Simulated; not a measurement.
MnCl2 in space group R-3m (No. 166; Mn on 3a, Cl on 6c) under volume change, the unnamed program at the r²SCAN+D4 level (PAW), shape and atoms relaxed at each volume.

```csv
V (Å³/atom),E − E(relaxed) (meV/atom),P (GPa),gap on the k-mesh (eV)
20.843,___,___,___
21.530,6.2,1.63,2.63
22.217,___,___,___
22.904,0.0,0.00,2.79
23.592,1.0,-0.49,2.85
24.279,3.6,-0.73,2.89
24.966,7.0,-0.87,2.91
```

### Question
Some entries are withheld; supply them.

### Answer

- 22.217, E − E(relaxed) (meV/atom): 1.4
- 22.217, P (GPa): 0.68
- 22.217, gap on the k-mesh (eV): 2.72
- 20.843, E − E(relaxed) (meV/atom): 15.7
- 20.843, P (GPa): 2.88
- 20.843, gap on the k-mesh (eV): 2.52

### Question
What does a third-order Birch–Murnaghan fit give for V₀, B₀ and B′?

### Answer
V₀ = 22.90 Å³/atom, B₀ = 18.3 GPa, B′ = 12.0.

### Question
How does the gap respond to pressure near equilibrium?

### Answer
dE_g/d ln V ≈ 2.1 eV, so dE_g/dP = −(dE_g/d ln V)/B₀ ≈ -120 meV/GPa (for the gap sampled on this mesh).

The first step of the workflow began from a Materials Project structure, measured or hypothetical; the Crystallography Open Database files this formula in space group No. 166, but the cells were not matched. Its standing as an ambient phase is unchecked. Symmetry was held in the r²SCAN+D4 relaxation; whether a distortion lowers the energy is not shown. Spin order of the final state: ferromagnetic, which is not the lowest found: on coarse meshes at the relaxed ferromagnetic geometry, three antiferromagnetic orders came out slightly lower (by under 1 meV/atom), with wider gaps (2.89 to 3.10 eV against 2.77 eV). Other orbital occupations within this spin state were not tried. No Hubbard U is applied.

Potentials: the later of the program's two PAW sets.
